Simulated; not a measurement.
BeS:
```cif
data_BeS
_chemical_formula_sum 'S1 Be1'
_space_group_name_H-M_alt 'P 1'
_space_group_IT_number 1
_cell_length_a 3.43148
_cell_length_b 3.43148
_cell_length_c 3.43148
_cell_angle_alpha 60.000
_cell_angle_beta 60.000
_cell_angle_gamma 60.000
loop_
_space_group_symop_operation_xyz
  'x, y, z'
loop_
_atom_site_label
_atom_site_type_symbol
_atom_site_fract_x
_atom_site_fract_y
_atom_site_fract_z
_atom_site_occupancy
S1 S 0.75000 0.75000 0.75000 1
Be1 Be 0.00000 0.00000 0.00000 1
```

Relaxed with the unnamed program at the HSE06 level (PAW). Indices refer to the conventional cell of F-43m, a = b = c = 4.8528 Å, α = β = γ = 90.00°.

Problem. Simulate the powder diffraction pattern (Fe Kα, λ = 1.93735 Å; lines above 1 %) up to 2θ = 90°.

Solution. Simulated powder pattern, Fe Kα, λ = 1.93735 Å (kinematic, ideal powder, no thermal factors, no anomalous dispersion; the 30 strongest lines at most, above 1 %, up to 2θ = 90°):

| 2θ (°) | d (Å) | I/Imax (%) | hkl |
|---|---|---|---|
| 40.45 | 2.802 | 100 | (111) |
| 47.06 | 2.426 | 30 | (200) |
| 68.75 | 1.716 | 38 | (220) |
| 82.91 | 1.463 | 34 | (311) |
| 87.49 | 1.401 | 6.5 | (222) |

Symmetry was held in the HSE06 relaxation.

Potentials: the later of the program's two PAW sets.
